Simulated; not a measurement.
A run. Input:

Input:
```yaml
crystal:
  lattice:
    - [2.8769458349, 0.0, 0.0]
    - [0.0, 2.8769458349, 0.0]
    - [0.0, 0.0, 3.5264881206]
  atoms:
    - { symbol: Zn, position: [0.5, 0.5, 0.5] }
    - { symbol: Pt, position: [0.0, 0.0, 0.0] }
kpoints:
  mp_grid: { grid: [14, 14, 12] }
basis: { xc_grid: 2 }
hamiltonian:
  xc: pbe
  pseudopotentials: { kind: paw }
scf:
  occupations: { method: gaussian, width: 0.1 }
checkpoint: { read: metal.run }
output: { write_density: true, elf: true, volumetric_format: npy }
```

Output (shortened):

```
Pseudopotential: Zn, paw, valence charge 12
Pseudopotential: Pt, paw, valence charge 18
Functional definition: PBE
Crystal: 2 atoms, lattice volume = 29.188 Å³
Basis set: ecut = 420 eV, 575 PW (Γ), exchange–correlation on 40×40×48 points (8 copies of the dense FFT grid, shifted against one another)
Bands: 23, of which v1, the nominal top of the filled ones, is band 15 counted from 1 (14 counted from 0)
Symmetry: 16 space group operations
Space group: P4/mmm (ITA 123), of the structure as read, at distance tolerance 3.1e-5 Å
k-points: 252 of 2352
Stability of the state it starts from, as read at its close in the unpolarized treatment …
iter 1 solved again at ethr=1.85e-8 eV; its pass at ethr=3.10e-3 eV (dr2=5.54e-6 eV) is discarded
SCF iter   1: F=—  HF=-15843.166794 eV  |F-HF|=—  |Δ(HF+E_count)|=         —  Δρ=3.96e-7  dr2=4.48e-11  ethr=1.85e-8  ⟨swp⟩=3.0  Hψ=39799  notcnv=0
preconditioner: auto → none
SCF iter   2: F=-15843.166794 eV  HF=-15843.166794 eV  |F-HF|=7.28e-12  |Δ(HF+E_count)|=   1.21e-9  Δρ=1.49e-7  dr2=6.63e-12  ethr=1.00e-12  ⟨swp⟩=5.3  Hψ=20429  notcnv=0
SCF 1 converged in 2 iterations: F = -15843.166794 eV  dr2 = 6.63e-12
SCF converged after 2 iterations
Free energy (F): -15843.166794 eV
Harris-Foulkes:  -15843.166794 eV  (|F-HF|=7.28e-12)
Internal energy: -15843.164764 eV  (E = F + TS)
E sigma→0 (E₀):  -15843.165779 eV
Entropy (-TS):   -0.002030 eV (-1.015 meV/atom)
Fermi energy:    17.609067 eV
--- Per-component energies (eV) ---
  E_band       = -94.413269
  E_kinetic    = 770.202870
  E_local      = -3030.508333  (includes V_loc(G=0)·N_el)
  E_nonlocal   = 812.533593
  E_hartree    = 1196.675264
  E_xc         = -399.988080
  E_vxc        = -356.186757  (∫ρ·V_xc dr)
  E_paw        = -11280.937037  (= ΣΔE_a)
  E_vpaw       = -683.805109  (= ΣTr[D̂ρ^β])
  E_aug_tail   = -0.000150  (compensation charges beyond the density's cutoff)
  E_ewald      = -3911.142892
  E_smearing   = -0.002030  (= −TS)
  E_closure    =  0.000000  (closes the sum)
  Σ components = -15843.166794   (vs F -15843.166794, Δ=0.00e0)
  [band-id]    e_kinetic+e_local+e_nonlocal+2·e_hartree+e_vxc+e_vpaw+e_augmentation_tail = -94.413359   (vs E_band -94.413269, Δ=-8.98e-5)
--- Band table (eV; the first three rows and the last of 252) ---
  k-point 0: bands = ["-80.5714", "-34.8063", "-34.7380", "-34.7380", "7.3858", "9.9914", "10.0311", "10.7504", "10.7504", "10.9660", "13.1222", "13.7055", "16.1275", "16.1275", "16.6821", "20.0808", "25.9503", "25.9503", "26.3494", "32.5505", "32.9622", "34.8362", "37.6611"]
  k-point 1: bands = ["-80.5714", "-34.8074", "-34.7379", "-34.7379", "7.4867", "10.0151", "10.0481", "10.7568", "10.7568", "10.9689", "13.1032", "13.6717", "16.0625", "16.0625", "16.6777", "19.5452", "26.1456", "26.1456", "27.0557", "32.1538", "32.9042", "35.3362", "37.4744"]
  k-point 2: bands = ["-80.5713", "-34.8102", "-34.7378", "-34.7378", "7.7851", "10.0805", "10.0958", "10.7744", "10.7744", "10.9768", "13.0498", "13.5528", "15.8910", "15.8910", "16.6654", "18.4087", "26.7073", "26.7073", "28.7137", "31.4467", "32.7274", "36.3269", "36.8421"]
  k-point 251: bands = ["-80.5582", "-34.8890", "-34.8890", "-34.7894", "10.2981", "10.4863", "10.4863", "11.0449", "11.2342", "12.0898", "12.6433", "12.6433", "16.3496", "17.7983", "20.3188", "22.7246", "22.7246", "23.1078", "24.5069", "24.5411", "24.5411", …
```

Cost: around 10 core-seconds (rough) on shared cores.

The workflow started from a Materials Project entry (that database holds measured and hypothetical structures alike); the Crystallography Open Database files this formula in space group No. 123, but the cells were not matched. Whether it is the stable phase at ambient conditions was not checked. Symmetry was held in the PBE relaxation; of distortions, only those at the zone centre were tested. No spin polarisation was allowed. Scalar-relativistic: spin–orbit coupling is off unless named, which matters more the heavier the elements.

Potentials: the later of the program's two PAW sets.

The program is a plane-wave DFT code.
